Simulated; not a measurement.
TaN4Si2:
```xyz
7
Lattice="2.9456 0.0000 0.0000 -1.4728 2.5509 0.0000 0.0000 0.0000 40.0000" Properties=species:S:1:pos:R:3 pbc="T T F"
N      0.0000     1.7006    16.5308
Si     1.4728     0.8503    17.0102
N      1.4728     0.8503    18.7467
Ta     0.0000     0.0000    20.0000
N      1.4728     0.8503    21.2533
Si     1.4728     0.8503    22.9898
N      0.0000     1.7006    23.4692
```
The run is spin-polarised, in the one order tried: ferromagnetic.
Free-standing layer in the xy plane with vacuum along z and no interaction between images.

Relaxed with r²SCAN+D4.

Problem. All from the unnamed program at the r²SCAN+D4 level (PAW), unless another level is named. Give the net moment.

Solution. 0.13 μB per atom.

Problem. And the Bader charges?

Solution. N -2.36 to -1.89, Si +3.16, Ta +2.18 e.

Space group P-6m2 (MA2Z4 (prismatic core, outer Z over the empty site)-type). The layer was typed in or built on a layer type; whether it exists free-standing was not checked. The r²SCAN+D4 relaxation kept the symmetry of its start; whether a distortion lowers the energy is not shown. The final state is ferromagnetic, the only order run, not a proven ground state. The cell computed holds one magnetic atom, so no antiferromagnetic order was within reach. Other orbital occupations within this spin state were not tried. No Hubbard U is applied. Spin–orbit coupling is left out wherever it is not named.

Potentials: the later of the program's two PAW sets.
